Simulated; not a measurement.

First guess:

```xyz
4
Lattice="4.5559 0.0000 0.0000 -2.2779 3.9455 0.0000 0.0000 0.0000 7.4260" Properties=species:S:1:pos:R:3 pbc="T T T"
Cs    0.0000    2.6303    0.0000
Cs    2.2779    1.3152    3.7130
Br    0.0000    2.6303    2.7922
Br    2.2779    1.3152    6.5052
```

Computed with an electronic-structure code, DFT, PBE, PAW with the program's default frozen-core files, scalar-relativistic.

Cell and atoms relax within the symmetry of the start on a 8×8×5 k mesh with 0.05 eV Fermi–Dirac smearing.

The start is built from a prototype, known or not as a phase of this compound; the cutoff is 420 eV.

No spin–orbit coupling, which matters for the heavy atoms here.

Q: What is the pressure of the first guess?

A: 27.2 GPa.

Q: What does it relax to?

A: a = 6.244 Å, b = 6.244 Å, c = 7.325 Å, α = 90.00°, β = 90.00°, γ = 120.00° (conventional cell), 61.83 Å³ per atom:
```cif
data_structure
_symmetry_space_group_name_H-M 'P6_3/mmc'
_symmetry_Int_Tables_number 194
_cell_length_a 6.2439
_cell_length_b 6.2439
_cell_length_c 7.3254
_cell_angle_alpha 90.000
_cell_angle_beta 90.000
_cell_angle_gamma 120.000
_cell_volume 247.33
loop_
_atom_site_label
_atom_site_type_symbol
_atom_site_symmetry_multiplicity
_atom_site_Wyckoff_symbol
_atom_site_fract_x
_atom_site_fract_y
_atom_site_fract_z
_atom_site_occupancy
Cs1 Cs 2 d 0.33333 0.66667 0.75000 1
Br1 Br 2 c 0.33333 0.66667 0.25000 1
```

Q: How much energy does the relaxation release?

A: 1586 meV/atom.

Cost: the run behind this (4 atoms in its input) took 2.2 min of wall time on one thread of Arm Neoverse V2. Command: `dft run input.yaml --threads 1 --pin off --max-ram 3072MiB --backend cpu --events-out ev --progress --plain --runs-dir out`. The host was shared, and the program was a development build.
